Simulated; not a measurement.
According to plane-wave PAW PBEsol, AlPd$_{3}$N in the anti-perovskite structure (Pm-3m) relaxes to a = 4.077 Å. Al has 12 nearest neighbours from 2.88 Å (cuboctahedral); N has 6 nearest neighbours from 2.04 Å (octahedral). Its formation energy from the elements is -40 meV/atom, with no fitted shifts.

Electronic character: metallic (no gap). Gap from PBEsol with spin–orbit coupling: none (metallic).

The bulk modulus is 193 GPa. The relaxed-ion elastic constants in GPa are C11 = 312, C12 = 134, C44 = 30.0. The elastic constants imply a Debye temperature near 326 K. The highest mode at Γ lies at 538 cm⁻¹.

The start of the workflow was typed in or built on a structure type; neither database checked (COD, Materials Project) lists it. Whether it is the stable phase at ambient conditions was not checked. Symmetry was held in the PBEsol relaxation. At this level the phase is dynamically unstable (imaginary phonons). No spin polarisation was allowed. As this level gives no gap, shear constants depend on the k-mesh and smearing (Fermi–Dirac, 0.1 eV here). As this level gives no gap, phonon frequencies hold no LO–TO term and depend on the k-mesh and smearing (Fermi–Dirac, 0.1 eV here). The references are the lowest solids computed at this level, not always the standard phases (solids in place of the gases). Spin–orbit coupling is left out wherever it is not named.

Potentials: the later of the program's two PAW sets.
